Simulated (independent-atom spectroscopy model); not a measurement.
**Cs₂NaNdF₆: electron backscattering and penetration**

Material: Cs₂NaNdF₆, density 4.731 g/cm³ (from a DFT-relaxed cell). Monte Carlo simulation with 6000 electron tracks, free-atom Dirac elastic cross sections and the Joy-Luo stopping power; no straggling, secondaries or channelling.

Input settings:

```yaml
task: "sem"
elements: ["Cs", "Na", "Nd", "F"]
counts: [2, 1, 1, 6]
density: 4.731   # g/cm^3
beam_energy: [3, 7, 20]   # keV
tilt: 0   # deg
```

Beam tilt 0° from the normal.

```tsv
beam (keV)	backscatter coefficient	mean exit energy / beam energy	depth holding 99 % of tracks (nm)	median deposition depth (nm)	radius holding 90 % of exits (nm)
3	0.33	0.72	110	32	48
7	0.34	0.71	370	110	200
20	0.35	0.72	2000	610	1100
```

Run: 0.98 s of CPU time on 1 thread of Intel(R) Xeon(R) Processor @ 2.60GHz (shared host), peak memory 0.87 GiB.
